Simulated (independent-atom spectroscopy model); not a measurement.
Calculated for a thin film: kinematic factor at the mean atomic weight, Rutherford cross section in the laboratory frame with L'Ecuyer screening, area = atoms × cross section. Energy loss, isotope splitting and nuclear resonances are left out, resolution is ideal, and atoms about as light as the ion give no peak. Conditions: 1 MeV ⁴He ions, scattering angle 170°.

Question: Which composition gives this spectrum?

```csv
energy (keV),relative intensity
362,6.4
428,2.8
752,25.1
883,100.0
```

In this model the signal per atom, relative to the largest, is 0.0213 for the peak at 362, 0.0279 for the peak at 428, 0.251 for the peak at 752, 1.00 for the peak at 883.

A. Fe₂Te₃O₃F₂
B. FeTeO₃F
C. Fe₂Te₂O₆F
D. Fe₂Te₂O₃F₃

Answer: B. Assignments: 362 O, 428 F, 752 Fe, 883 Te. Intensity over signal per atom gives O 6.4/0.0213 ≈ 300, F 2.8/0.0279 ≈ 100, Fe 25.1/0.251 ≈ 100, Te 100.0/1.00 ≈ 100, in the ratio 3 : 1 : 1 : 1.
